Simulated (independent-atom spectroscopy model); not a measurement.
## Core-loss edges of MoH₂Cl₂O₃

Material: MoH₂Cl₂O₃, density 2.902 g/cm³ (from a cell in the Crystallography Open Database). Simulated for a thin specimen: atoms × partial cross section (first Born approximation, Dirac-Hartree-Slater continuum), single scattering, no white lines or giant resonances. Listed are K, p, d and f edges from 35 to 3200 eV; where a pair is split by more than 0.35 of the window only the lower edge is given, and overlap of windows is ignored.

Conditions: 80 keV beam, collection semi-angle 50 mrad, window 200 eV.

```
edge (eV)  assignment  relative intensity  cross section (b)
       36     Mo N2,3               100.0             298000
      200     Cl L2,3                62.9              93600
      228     Mo M4,5                33.4              99300
      394     Mo M2,3                 4.2              12500
      532         O K                 5.1               5100
     2520       Mo L3                0.10                304
     2822        Cl K               0.069                103
```

Q: How do the shares of the listed intensity compare with the atomic fractions?

A: Mo: 66.9 % of the intensity, 12.5 % of the atoms; Cl: 30.6 % of the intensity, 25.0 % of the atoms; O: 2.5 % of the intensity, 37.5 % of the atoms. Partial cross sections fall steeply with edge energy. No peak is listed for H (not excited, outside the range or under the cut).
